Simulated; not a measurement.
## Polymorphs of Li₂NiC

The calculation used DFT PBE, scalar-relativistic, plane waves, PAW. All cells share a 420 eV cutoff and Γ-centred k meshes spaced at most about 0.3 Å⁻¹ (about 0.25 or finer for metals, 2π included). No spin polarisation.

Energies over the elements count from the elements' standard structures at the same level, with no fitted energy shifts.

Temperature and zero-point effects are left out. Only the structures computed here compete, so a lower one can exist. For metals, differences of a few meV/atom aren't resolved. The reference form of C is held partly by dispersion forces, which this level lacks.

Invented guesses were relaxed alike, and ends that match in structure were merged. ΔE counts from the first row. Coordination counts Li or Ni atoms around C (for each partner element, those within 1.25 times its shortest distance or 1.15 times the sum of covalent radii, where it is the nearest in units of that sum or under 1.3; a plus sign parts groups by distance over the sum of covalent radii). The ends were matched against large subsets of the Crystallography Open Database and the Materials Project, so a missing match doesn't prove that a structure is unreported.

```csv
#,reached from,type and space group,atoms,Å³/atom,coordination,ΔE (meV/atom),gap on mesh (eV),in databases
1,ZnFeSb2 type (P-3m1),P-3m1 (No. 164),4,11.9,C 2+6,0,0.00,no match
2,Ti2GeC type (P6_3/mmc),P6_3/mmc (No. 194),8,9.9,C 6,650,0.00,no match
3,CoAgO2 type (R-3m),R-3m (No. 166),4,10.7,C 2,936,0.00,no match
4,NbInSe2 type (P-6m2),P-6m2 (No. 187),4,10.7,C 2,936,0.00,no match
5,random cell,P6/mmm (No. 191),4,10.9,C 2,1016,0.00,no match
6,CaCdO2 type (P4/mmm),P4/mmm (No. 123),4,11.0,C 6,1203,0.00,no match
```

The lowest: Space group P-3m1 (No. 164), trigonal, a = 3.938 Å, c = 3.555 Å. Around Li lie 3 C at 2.34 Å, 3 Li at 2.52 Å and 3 Ni at 2.59 Å; Ni has 2 C at 1.78 Å and 6 Li at 2.59 Å; C is surrounded by 2 Ni at 1.78 Å and 6 Li at 2.34 Å. Its energy over the elements is +0.11 eV/atom. The separate elements lie lower, so it is unstable against them. An observed structure of this formula, if there is one, may be missing.

```xyz
4
Lattice="3.9381 0.0000 0.0000 -1.9691 3.4105 0.0000 0.0000 0.0000 3.5551" Properties=species:S:1:pos:R:3 pbc="T T T"
Li    0.0000    2.2737    1.2379
Li    1.9691    1.1368    2.3172
Ni    0.0000    0.0000    0.0000
C     0.0000    0.0000    1.7775
```

The second: Space group P6_3/mmc (No. 194), hexagonal, a = 2.444 Å, c = 15.348 Å. Li is surrounded by 3 C at 2.13 Å, 6 Li at 2.44 Å and 3 Ni at 2.65 Å; Ni is surrounded by 6 Ni at 2.44 Å and 6 Li at 2.65 Å; C has 6 Li at 2.13 Å and 6 C at 2.44 Å. Counting Li or Ni atoms around C, the first has C 2+6 and the second has C 6. Shaken at random and relaxed again, row 1 came back. Cells without such a test can be saddle points.

Space group P6_3/mmc (No. 194). a = 2.444 Å, b = 2.444 Å, c = 15.348 Å, α = 90.00°, β = 90.00°, γ = 120.00°
```tsv
atom	site	symmetry	x	y	z
Li	4f	3m.	0.6667	0.3333	0.6036
Ni	2d	-6m2	0.6667	0.3333	0.2500
C	2a	-3m.	0.0000	0.0000	0.5000
```

Some types were kept out of the candidates beforehand, so the set may lack a known form.
